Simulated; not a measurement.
Monolayer Ta2O5 (P2/m in the vacuum cell, 7 atoms; O with 2 neighbours (linear at the central O, bent at the others), Ta with 5 neighbours) under equal strain ε along x and y, atoms relaxed, r²SCAN+D4 in a plane-wave PAW code. Strained cells keep size and symmetry, so buckling is not allowed; words on stability below refer to the unstrained layer.

```tsv
ε (%)	tension xx (N/m)	gap on the k-mesh (eV)
-4	?	?
-2	-3.04	3.26
0	0.00	3.17
2	1.14	3.05
4	-1.34	2.90
```

Task: Fit the shown tensions and predict the withheld one.

Result: A parabola gives σ = 0.26 + 100.2ε + (-3450)ε² N/m, whose slope estimates C11 + C12. At ε = -0.04 that is -9.27 N/m. The run itself gave -7.56 N/m.

Task: Do the same for the gap, with a straight line.

Result: E_g = 3.16 + (-6.00)ε eV gives 3.40 eV. The run gave 3.31 eV, so a line does not hold over the range.

The layer was cut from a bulk entry of the Materials Project (measured or hypothetical); whether that bulk phase is the ambient one, and whether the layer has been isolated, was not checked. The r²SCAN+D4 relaxation kept the symmetry of its start; its stability against distortions is not shown here. No spin polarisation was allowed. Scalar-relativistic: spin–orbit coupling is off unless named, which matters more the heavier the elements.

Potentials: the later of the program's two PAW sets.
